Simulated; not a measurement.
Input:

Input:
```yaml
crystal:
  lattice:
    - [4.91752, 0.0, 0.0]
    - [0.0, 4.91752, 0.0]
    - [0.0, 0.0, 4.91752]
  atoms:
    - { symbol: Ca, position: [0.0, 0.0, 0.0] }
    - { symbol: Pb, position: [0.0, 0.5, 0.5] }
    - { symbol: Pb, position: [0.5, 0.0, 0.5] }
    - { symbol: Pb, position: [0.5, 0.5, 0.0] }
kpoints:
  mp_grid: { grid: [8, 8, 8] }
hamiltonian:
  xc: r2scan
  pseudopotentials: { kind: paw }
scf:
  occupations: { method: gaussian, width: 0.1 }
relax:
  f_tol: 0.01
  max_steps: 60
  cell: { stress_tol: 0.008 }
output: { eigenvalues: true }
```

Output (shortened):

```
Pseudopotential: Ca, paw, valence charge 10
Pseudopotential: Pb, paw, valence charge 14
Functional definition: r2SCAN
Crystal: 4 atoms, lattice volume = 118.915 Å³
Basis set: ecut = 500 eV, 2969 PW (Γ), exchange–correlation on 144×144×144 points (64 copies of the dense FFT grid, shifted against one another)
Bands: 32, of which v1, the nominal top of the filled ones, is band 26 counted from 1 (25 counted from 0)
Symmetry: 48 space group operations
Space group: Pm-3m (ITA 221), of the structure as read, at distance tolerance 4.9e-5 Å
k-points: 35 of 512
SCF iter   1: F=—  HF=-37585.806705 eV  |F-HF|=—  |Δ(HF+E_count)|=         —  Δρ=7.59e-3  dr2=9.84e-2  dr2_τ=8.85e-3  ethr=1.77e-3  ⟨swp⟩=9.9  Hψ=6053  notcnv=0
preconditioner: auto → Kerker (q_TF=auto, 2.377 Å⁻¹)
SCF iter   2: F=—  HF=-37585.851529 eV  |F-HF|=—  |Δ(HF+E_count)|=   4.48e-2  Δρ=4.02e-3  dr2=4.20e-2  dr2_τ=3.39e-4  ethr=1.89e-4  ⟨swp⟩=2.6  Hψ=2120  notcnv=0  defer=41
SCF iter   3: F=—  HF=-37585.841936 eV  |F-HF|=—  |Δ(HF+E_count)|=   9.59e-3  Δρ=1.16e-3  dr2=4.92e-3  dr2_τ=1.33e-4  ethr=8.07e-5  ⟨swp⟩=2.6  Hψ=2113  notcnv=0  defer=41
SCF iter   4: F=—  HF=-37585.841422 eV  |F-HF|=—  |Δ(HF+E_count)|=   5.15e-4  Δρ=3.05e-4  dr2=2.05e-4  dr2_τ=4.49e-6  ethr=9.46e-6  ⟨swp⟩=2.1  Hψ=1326  notcnv=0  defer=41
SCF iter   5: F=—  HF=-37585.841465 eV  |F-HF|=—  |Δ(HF+E_count)|=   4.38e-5  Δρ=8.54e-5  dr2=8.15e-6  dr2_τ=4.10e-7  ethr=3.95e-7  ⟨swp⟩=2.0  Hψ=1953  notcnv=0  defer=41
SCF iter   6: F=—  HF=-37585.841474 eV  |F-HF|=—  |Δ(HF+E_count)|=   8.84e-6  Δρ=2.55e-5  dr2=6.09e-7  dr2_τ=5.50e-8  ethr=1.57e-8  ⟨swp⟩=2.1  Hψ=1421  notcnv=0  defer=37
SCF iter   7: F=—  HF=-37585.841475 eV  |F-HF|=—  |Δ(HF+E_count)|=   7.02e-7  Δρ=7.78e-6  dr2=1.17e-7  dr2_τ=1.89e-9  ethr=1.92e-10  ⟨swp⟩=11.3  Hψ=6029  notcnv=0
SCF iter   8: F=-37585.841475 eV  HF=-37585.841475 eV  |F-HF|=4.34e-9  |Δ(HF+E_count)|=   1.03e-7  Δρ=2.05e-6  dr2=1.12e-8  dr2_τ=1.16e-10  ethr=1.92e-10  ⟨swp⟩=4.7  Hψ=3544  notcnv=0
SCF 1 converged in 8 iterations: F = -37585.841475 eV  dr2 = 1.12e-8
relax step   1: F+E_penalty+E_count = -37585.84147498 eV  Δ(F+E_penalty+E_count) = +0.000e0 eV  max|allowed force component| = 0.0 eV/Å  Δτ_max = 0.0000 Å  P = -0.016 GPa  Ω = 118.915 Å³  (8 SCF iters, dr2 threshold 1.00e-7 eV, accepted)
Crystal: 4 atoms, lattice volume = 118.864 Å³
iter 1 solved again at ethr=1.26e-9 eV; its pass at ethr=3.10e-3 eV (dr2=6.57e-7 eV) is discarded
SCF iter   1: F=—  HF=-37585.841468 eV  |F-HF|=—  |Δ(HF+E_count)|=         —  Δρ=1.45e-5  dr2=8.60e-7  dr2_τ=4.38e-6  ethr=1.26e-9  ⟨swp⟩=3.0  Hψ=6240  notcnv=0
preconditioner: auto → Kerker (q_TF=auto, 2.377 Å⁻¹)
SCF iter   2: F=—  HF=-37585.841480 eV  |F-HF|=—  |Δ(HF+E_count)|=   1.23e-5  Δρ=1.28e-5  dr2=7.39e-7  dr2_τ=2.28e-9  ethr=1.26e-9  ⟨swp⟩=2.0  Hψ=2034  notcnv=0
SCF iter   3: F=—  HF=-37585.841480 eV  |F-HF|=—  |Δ(HF+E_count)|=   2.62e-7  Δρ=6.35e-6  dr2=3.72e-8  dr2_τ=2.02e-8  ethr=1.26e-9  ⟨swp⟩=2.1  Hψ=2002  notcnv=0
SCF iter   4: F=—  HF=-37585.841480 eV  |F-HF|=—  |Δ(HF+E_count)|=   4.91e-8  Δρ=2.18e-6  dr2=7.38e-9  dr2_τ=6.97e-10  ethr=7.16e-11  ⟨swp⟩=2.0  Hψ=2034  notcnv=0
SCF iter   5: F=—  HF=-37585.841480 eV  |F-HF|=—  |Δ(HF+E_count)|=   2.50e-9  Δρ=6.69e-7  dr2=7.10e-10  dr2_τ=2.78e-11  ethr=1.42e-11  ⟨swp⟩=2.0  Hψ=2029  notcnv=0
SCF iter   6: F=-37585.841480 eV  HF=-37585.841480 eV  |F-HF|=7.28e-12  |Δ(HF+E_count)|=  5.24e-10  Δρ=1.50e-7  dr2=6.61e-11  dr2_τ=6.27e-13  ethr=1.26e-12  ⟨swp⟩=4.3  Hψ=3331  notcnv=0
SCF 2 converged in 6 iterations: F = -37585.841480 eV  dr2 = 6.61e-11
relax step   2: F+E_penalty+E_count = -37585.84147968 eV  Δ(F+E_penalty+E_count) = -4.707e-6 eV  max|allowed force component| = 0.0 eV/Å  Δτ_max = 0.0000 Å  P = +0.002 GPa  Ω = 118.864 Å³  energy of the carried Pulay correction = +2.380e-6 eV  (6 SCF iters, …
Crystal: 4 atoms, lattice volume = 118.864 Å³
iter 1 solved again at ethr=4.49e-8 eV; its pass at ethr=3.10e-3 eV (dr2=2.34e-5 eV) is discarded
SCF iter   1: F=—  HF=-37585.841475 eV  |F-HF|=—  |Δ(HF+E_count)|=         —  Δρ=3.84e-7  dr2=6.62e-11  dr2_τ=7.73e-11  ethr=4.49e-8  ⟨swp⟩=3.6  Hψ=9427  notcnv=0
preconditioner: auto → Kerker (q_TF=auto, 2.377 Å⁻¹)
SCF iter   2: F=—  HF=-37585.841477 eV  |F-HF|=—  |Δ(HF+E_count)|=   2.38e-6  Δρ=2.39e-7  dr2=5.05e-11  dr2_τ=8.69e-12  ethr=1.00e-12  ⟨swp⟩=3.9  Hψ=2997  notcnv=0
SCF iter   3: F=—  HF=-37585.841477 eV  |F-HF|=—  |Δ(HF+E_count)|=  7.28e-12  Δρ=1.03e-7  dr2=2.00e-11  dr2_τ=6.77e-13  ethr=1.00e-12  ⟨swp⟩=1.0  Hψ=1120  notcnv=0
SCF iter   4: F=—  HF=-37585.841477 eV  |F-HF|=—  |Δ(HF+E_count)|=  2.91e-11  Δρ=3.02e-8  dr2=1.71e-12  dr2_τ=1.11e-13  ethr=1.00e-12  ⟨swp⟩=1.0  Hψ=1120  notcnv=0
SCF iter   5: F=-37585.841477 eV  HF=-37585.841477 eV  |F-HF|=5.82e-11  |Δ(HF+E_count)|=  2.91e-11  Δρ=4.28e-9  dr2=2.89e-14  dr2_τ=9.75e-15  ethr=1.00e-12  ⟨swp⟩=6.8  Hψ=5022  notcnv=0
SCF 3 converged in 5 iterations: F = -37585.841477 eV  dr2 = 2.89e-14
relax step   3: F+E_penalty+E_count = -37585.84147722 eV  Δ(F+E_penalty+E_count) = +2.459e-6 eV  max|allowed force component| = 0.0 eV/Å  Δτ_max = 0.0000 Å  P = +0.002 GPa  Ω = 118.864 Å³  stress off target by 1.71e-3 GPa  SCF on the basis re-selected at this …
basis re-selected at this cell: Δ(F+E_penalty+E_count) = +2.459e-6 eV, ΔP =  0.000 GPa vs the last step
the relaxation is at rest under the 48 symmetry operations that the run kept from its start: a minimum is not shown …
SCF converged after 5 iterations
Stability not checked: this state was not tested for a lower state beside it, because too few of the mixer's solves of this state at the end of the SCF gave a …
Free energy (F): -37585.841477 eV
Harris-Foulkes:  -37585.841477 eV  (|F-HF|=5.82e-11)
Internal energy: -37585.834283 eV  (E = F + TS)
E sigma→0 (E₀):  -37585.837880 eV
Entropy (-TS):   -0.007195 eV (-1.799 meV/atom)
Fermi energy:    10.308390 eV
--- Per-component energies (eV) ---
  E_band       = -286.720944
  E_kinetic    = 1146.116693
  E_local      = -3819.191116  (includes V_loc(G=0)·N_el)
  E_nonlocal   = 1114.056453
  E_hartree    = 1478.101720
  E_xc         = -759.950678
  E_vxc        = -628.697977  (∫ρ·V_xc dr)
  E_paw        = -32169.538997  (= ΣΔE_a)
  E_vpaw       = -1099.494290  (= ΣTr[D̂ρ^β])
  E_aug_tail   = 0.000055  (compensation charges beyond the density's cutoff)
  E_vtau       = 44.285799  (kinetic-family band-sum trace: ∫τ·v_τ [+ j·A + Jᵃ·Aᵃ] dr)
  E_ewald      = -4578.104254
  E_core_change = 2.675842  (= ΣΔE_core)
  E_smearing   = -0.007195  (= −TS)
  E_closure    = 0.000000  (closes the sum)
  Σ components = -37585.841477   (vs F -37585.841477, Δ=0.00e0)
  [band-id]    e_kinetic+e_local+e_nonlocal+2·e_hartree+e_vxc+e_vpaw+e_augmentation_tail+e_vtau = -286.720942   (vs E_band -286.720944, Δ=1.37e-6)
--- Forces (eV/Å), atoms counted from 1 ---
  atom   1  Ca     0.00000000     0.00000000     0.00000000
  atom   2  Pb     0.00000000     0.00000000     0.00000000
  atom   3  Pb     0.00000000     0.00000000     0.00000000
  atom   4  Pb     0.00000000     0.00000000     0.00000000
  max |Σ_I F_I| component: 0.0 eV/Å
--- Stress (GPa, compression-positive) ---
        0.001707       0.000000       0.000000
        0.000000       0.001707       0.000000
        0.000000       0.000000       0.001707
  P = ⅓ Tr σ = 0.0017 GPa (0.017 kbar)
--- Band table (eV; the first three rows and the last of 35) ---
  k-point 0: bands = ["-33.1846", "-13.3224", "-13.3224", "-13.3224", "-7.4439", "-7.4439", "-7.4439", "-7.4243", "-7.2779", "-7.2779", "-7.1751", "-7.1751", "-7.1751", "-7.1262", "-7.1262", "-6.9902", "-6.9737", "-6.9737", "-6.9737", "-1.3399", "3.3843", …
  k-point 1: bands = ["-33.1846", "-13.3241", "-13.3226", "-13.3226", "-7.4411", "-7.4279", "-7.4279", "-7.4134", "-7.2756", "-7.2676", "-7.1778", "-7.1746", "-7.1746", "-7.1348", "-7.1260", "-6.9988", "-6.9925", "-6.9925", "-6.9737", "-1.2411", "3.0122", …
  k-point 2: bands = ["-33.1845", "-13.3285", "-13.3231", "-13.3231", "-7.4343", "-7.3839", "-7.3823", "-7.3823", "-7.2698", "-7.2390", "-7.1848", "-7.1740", "-7.1740", "-7.1594", "-7.1256", "-7.0444", "-7.0444", "-7.0230", "-6.9737", "-0.9518", "2.2012", …
  k-point 34: bands = ["-33.1841", "-13.3286", "-13.3286", "-13.3286", "-7.3453", "-7.3453", "-7.3453", "-7.3261", "-7.3000", "-7.3000", "-7.3000", "-7.1624", "-7.1624", "-7.1624", "-7.1351", "-7.1351", "-6.9968", "-6.9968", "-6.9968", "1.7756", "1.7756", …
--- Relaxed structure (2 steps of the walk, 2 accepted, 1 SCFs on fresh bases) ---
  F+E_penalty+E_count = -37585.84147722 eV   max|allowed force component| = 0.0 eV/Å   (the final SCF, on the basis selected at the relaxed cell)
  cell:  # Å, volume = 118.8645 Å³
    - [4.916816631754273, 0.0, 0.0]
    - [0.0, 4.916816631754273, 0.0]
    - [0.0, 0.0, 4.916816631754273]
  atoms:
    - { symbol: Ca, position: [0.0, 0.0, 0.0] }
    - { symbol: Pb, position: [0.0, 0.5, 0.5] }
    - { symbol: Pb, position: [0.5, 0.0, 0.5] }
    - { symbol: Pb, position: [0.5, 0.5, 0.0] }
```

Cost: very roughly 40 core-seconds on shared cores.

The first step of the workflow began from a Materials Project structure, measured or hypothetical; the Crystallography Open Database files this formula in space group No. 221, but the cells were not matched. Its standing as an ambient phase is unchecked. The cell was relaxed with r²SCAN under the symmetry of its start; its stability against distortions is not shown here. Scalar-relativistic: spin–orbit coupling is off unless named, which matters more the heavier the elements.

Potentials: the later of the program's two PAW sets.

The program is a plane-wave DFT code.
